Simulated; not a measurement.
CoIrPt in space group P3m1 (No. 156; Co on 1a, Pt on 1b, Ir on 1c), DFT-r²SCAN with PAW potentials, all energies at zero smearing, with the estimated change up to a 700 eV cutoff added, with one set of potentials and settings (totals compare only within such a set). Cell of 3 atoms (1 Co, 1 Pt, 1 Ir): -29617.030 eV.

| element | reference phase | E (eV/atom) |
|---|---|---|
| Co | Fm-3m, 1 atoms in the cell, spin-polarised | -5131.5584 |
| Pt | Fm-3m, 1 atoms in the cell | -12536.7848 |
| Ir | Fm-3m, 1 atoms in the cell | -11948.7272 |

Formation energy per atom, worked out: (-29617.030 − 1×(-5131.5584) − 1×(-12536.7848) − 1×(-11948.7272))/3 = 0.013 eV/atom (1 kJ per mol of atoms), at 0 K, without zero-point energy or fitted corrections.

The start of the workflow was typed in or built on a structure type; neither database checked (COD, Materials Project) lists it. Whether it is the stable phase at ambient conditions was not checked. The cell was relaxed with r²SCAN under the symmetry of its start; its stability against distortions is not shown here. Magnetic state: ferromagnetic, chosen from 3 collinear starts compared on coarse meshes (ties went to the first, and starts can fall back to one state), not a proven ground state. Other orbital occupations within this spin state were not tried. The references are the lowest solids computed at this level, not always the standard phases. Spin–orbit coupling is left out wherever it is not named.

Potentials: the later of the program's two PAW sets.
